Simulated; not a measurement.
A plane-wave DFT run (scalar-relativistic PAW potentials unless the input names others): input and command.

```yaml
crystal:
  lattice:
    - [4.9309204147, 0.0, 0.0]
    - [0.0, 4.9309204147, 0.0]
    - [0.0, 0.0, 4.9309204147]
  atoms:
    - { symbol: Ir, position: [0.0, 0.5, 0.25] }
    - { symbol: Ir, position: [0.0, 0.5, 0.75] }
    - { symbol: Ir, position: [0.25, 0.0, 0.5] }
    - { symbol: Ir, position: [0.75, 0.0, 0.5] }
    - { symbol: Ir, position: [0.5, 0.75, 0.0] }
    - { symbol: Ir, position: [0.5, 0.25, 0.0] }
    - { symbol: Rh, position: [0.0, 0.0, 0.0] }
    - { symbol: Rh, position: [0.5, 0.5, 0.5] }
basis:
  ecutwfc: "40 Ry/bohr"
kpoints:
  mp_grid: { grid: [8, 8, 8] }
hamiltonian:
  xc: pbe
scf:
  occupations: { method: gaussian, width: 0.1 }
  max_iter: 60
output:
  forces: true
  eigenvalues: true
  stress: true
```

```bash
dft run input.yaml --threads 1 --pin off --max-ram 2560MiB --backend cpu --events-out ev --progress --plain --runs-dir out
```

Task: Will this input run?

Result: The program refuses it, because of a cutoff in the wrong unit (basis.ecutwfc: 420 → "40 Ry/bohr"). With the sound run's settings it is accepted.

Abridged log:
```
Error: YAML parse error: error: line 16 column 12: unknown unit factor `Ry/bohr`
  --> <input>:16:12
   |
14 |     - { symbol: Rh, position: [0.5, 0.5, 0.5] }
15 | basis:
16 |   ecutwfc: "40 Ry/bohr"
   |            ^ unknown unit factor `Ry/bohr`
17 | kpoints:
18 |   mp_grid: { grid: [8, 8, 8] }
   |
```